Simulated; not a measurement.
NiO:
```cif
data_Ni2O2
_chemical_formula_sum 'Ni2 O2'
_space_group_name_H-M_alt 'P 1'
_space_group_IT_number 1
_cell_length_a 5.01802
_cell_length_b 5.01802
_cell_length_c 5.01802
_cell_angle_alpha 33.875
_cell_angle_beta 33.875
_cell_angle_gamma 33.875
loop_
_space_group_symop_operation_xyz
  'x, y, z'
loop_
_atom_site_label
_atom_site_type_symbol
_atom_site_fract_x
_atom_site_fract_y
_atom_site_fract_z
_atom_site_occupancy
Ni1 Ni 0.00000 0.00000 0.00000 1
O1 O 0.75000 0.75000 0.75000 1
Ni2 Ni 0.50000 0.50000 0.50000 1
O2 O 0.25000 0.25000 0.25000 1
```
The run is spin-polarised.

This is the PBEsol-relaxed structure.

Problem. All from plane-wave PAW PBEsol, unless another level is named. Give the magnetic order.

Solution. antiferromagnetic.

Problem. What about the electronic dielectric constant ε∞ (DFPT)?

Solution. 22.0 (xx = yy), 22.7 (zz).

Problem. And the Born charges (a third of the trace)?

Solution. Ni +2.32, O -2.32 e.

Space group R-3m (nearly rock salt). The cell lies within 0.08 Å of space group Fm-3m (rock salt), so the lower symmetry may be a remainder of the relaxation or due to the spin order. The cell was relaxed with PBEsol under the symmetry of its start, as lowered by the spin order. The final state is antiferromagnetic, chosen from 5 collinear starts compared on coarse meshes (ties went to the first, and starts can fall back to one state), not a proven ground state. Textbook magnetic order: antiferromagnetic. No Hubbard U is applied.

Potentials: the earlier of the program's two PAW sets. The files were generated under PBE; for other functionals the program regenerates the frozen cores, and for LDA and PBEsol the local potential too.
